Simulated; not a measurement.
InCuS$_{2}$ (chalcopyrite, space group No. 122) at seven volumes, plane-wave PAW r²SCAN, shape and atoms relaxed at each. One row is withheld.

```json
[
 {"V (Å³/atom)": "19.302", "P (GPa)": "8.71", "gap on the k-mesh (eV)": "0.66"},
 {"V (Å³/atom)": "19.939", "P (GPa)": "5.28", "gap on the k-mesh (eV)": "0.56"},
 {"V (Å³/atom)": "20.575", "P (GPa)": "?", "gap on the k-mesh (eV)": "?"},
 {"V (Å³/atom)": "21.212", "P (GPa)": "0.00", "gap on the k-mesh (eV)": "0.36"},
 {"V (Å³/atom)": "21.848", "P (GPa)": "-2.03", "gap on the k-mesh (eV)": "0.27"},
 {"V (Å³/atom)": "22.484", "P (GPa)": "-3.72", "gap on the k-mesh (eV)": "0.19"},
 {"V (Å³/atom)": "23.121", "P (GPa)": "-5.14", "gap on the k-mesh (eV)": "0.11"}
]
```

**Question.** Fit the shown pressures and predict the withheld one.

**Answer.** Third-order Birch–Murnaghan: P = (3/2)B₀(x^(7/2) − x^(5/2))[1 + (3/4)(B′ − 4)(x − 1)] with x = (V₀/V)^(2/3). Least squares on the six rows gives V₀ = 21.211 Å³/atom, B₀ = 73.46 GPa, B′ = 4.85. At V = 20.575, x = 1.0205 and P = 2.41 GPa. The run itself gave 2.41 GPa.

**Question.** Do the same for the gap.

**Answer.** A parabola in y = ln(V/V₀) gives E_g = 0.36 + (-3.0)y + (2)y² eV; at y = -0.0304 that is 0.45 eV. The run gave 0.45 eV.

Space group I-42d (chalcopyrite). Symmetry was held in the r²SCAN relaxation. The run is not spin-polarised. Scalar-relativistic: spin–orbit coupling is off unless named, which matters more the heavier the elements.

Potentials: the later of the program's two PAW sets.
